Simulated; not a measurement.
The relaxed structure here is a generated cell of Al2Cu: the first start was made by placing the elements on the sites of a structure type, and the end was not matched to a known phase here, so it may be hypothetical. Known forms of Al2Cu include space group No. 140.

A relaxed structure of Al2Cu. Space group Cmce (No. 64). Level of theory: r2SCAN (plane waves to 500 eV, PAW, scalar-relativistic).

```cif
data_Al8Cu4
_chemical_formula_sum 'Cu4 Al8'
_space_group_name_H-M_alt 'P 1'
_space_group_IT_number 1
_cell_length_a 6.23377
_cell_length_b 6.23377
_cell_length_c 5.78125
_cell_angle_alpha 90.000
_cell_angle_beta 90.000
_cell_angle_gamma 54.863
loop_
_space_group_symop_operation_xyz
  'x, y, z'
loop_
_atom_site_label
_atom_site_type_symbol
_atom_site_fract_x
_atom_site_fract_y
_atom_site_fract_z
_atom_site_occupancy
Cu1 Cu 0.88070 0.88070 0.00000 1
Cu2 Cu 0.38070 0.38070 0.50000 1
Cu3 Cu 0.11930 0.11930 0.00000 1
Cu4 Cu 0.61930 0.61930 0.50000 1
Al1 Al 0.81546 0.18454 0.68541 1
Al2 Al 0.18454 0.81546 0.31459 1
Al3 Al 0.68454 0.31546 0.18541 1
Al4 Al 0.31546 0.68454 0.81459 1
Al5 Al 0.49745 0.00255 0.75000 1
Al6 Al 0.00255 0.49745 0.25000 1
Al7 Al 0.50255 0.99745 0.25000 1
Al8 Al 0.99745 0.50255 0.75000 1
```

```json
{
 "volume_per_atom": "15.31 Å³",
 "band_gap": "zero (metallic)",
 "Density of states at the Fermi level": "about 0.17 states/eV/atom (0.05 eV Fermi–Dirac broadening, 8×8×7 k-mesh)",
 "shortest_distances": "Al–Cu 2.48 Å; Cu–Cu 2.64 Å; Al–Al 2.82 Å",
 "k-mesh": "8×8×7"
}
```

Band energies at high-symmetry points (eV from the Fermi level; labels of this space group; no spin-orbit coupling), from −5 eV up to 3.8 eV:

```tsv
point	energies
Γ	-4.85 -4.61 -4.61 -4.53 -4.42 -4.39 -4.38 -4.23 -4.22 -4.12 -4.08 -3.95 -3.65 -3.41 -2.94 -2.37 -2.20 -0.93 -0.89 -0.80 -0.72 0.52 0.66 0.70 0.73 1.41 1.76
Y	-4.89 -4.50 -4.41 -4.39 -4.36 -4.35 -4.29 -4.22 -4.20 -4.19 -4.12 -4.11 -3.97 -3.68 -2.94 -2.62 -2.57 -2.28 -2.18 -0.71 0.09 0.57 0.84 0.89 1.08 2.84 2.85 3.05 3.33 3.34 3.49
F0	-4.97 -4.94 -4.78 -4.74 -4.61 -4.52 -4.40 -4.35 -4.27 -4.20 -4.12 -4.07 -3.79 -3.71 -3.64 -3.51 -3.30 -3.23 -2.57 -1.46 -0.42 0.00 0.86 0.93 1.66 1.79 2.57 3.10 3.11 3.65 3.67 3.80
Δ0	-4.97 -4.94 -4.78 -4.74 -4.61 -4.52 -4.40 -4.35 -4.27 -4.20 -4.12 -4.07 -3.79 -3.71 -3.64 -3.51 -3.30 -3.23 -2.57 -1.46 -0.42 0.00 0.86 0.93 1.66 1.79 2.57 3.10 3.11 3.65 3.67 3.80
Z	-4.90 -4.90 -4.85 -4.85 -4.74 -4.74 -4.53 -4.53 -4.28 -4.28 -4.26 -4.26 -3.66 -3.66 -3.14 -3.14 -3.07 -3.07 -2.83 -2.83 -2.45 -2.45 -0.21 -0.21
B0	-4.89 -4.89 -4.65 -4.65 -4.50 -4.50 -4.45 -4.45 -4.28 -4.28 -4.23 -4.23 -4.08 -4.08 -2.52 -2.52 -2.46 -2.46 -1.27 -1.27 0.55 0.55 1.16 1.16 2.33 2.33 2.40 2.40 2.79 2.79
G0	-4.89 -4.89 -4.65 -4.65 -4.50 -4.50 -4.45 -4.45 -4.28 -4.28 -4.23 -4.23 -4.08 -4.08 -2.52 -2.52 -2.46 -2.46 -1.27 -1.27 0.55 0.55 1.16 1.16 2.33 2.33 2.40 2.40 2.79 2.79
T	-4.76 -4.76 -4.72 -4.72 -4.50 -4.50 -4.35 -4.35 -4.20 -4.20 -4.09 -4.09 -4.04 -4.04 -3.75 -3.75 -0.97 -0.97 -0.77 -0.77 -0.04 -0.04 0.26 0.26 1.35 1.35 1.91 1.91 2.57 2.57 2.67 2.67
```

No spin polarisation in the result.

The run could not lose the symmetry of its start: the end is stationary, and may be a saddle point rather than a minimum.
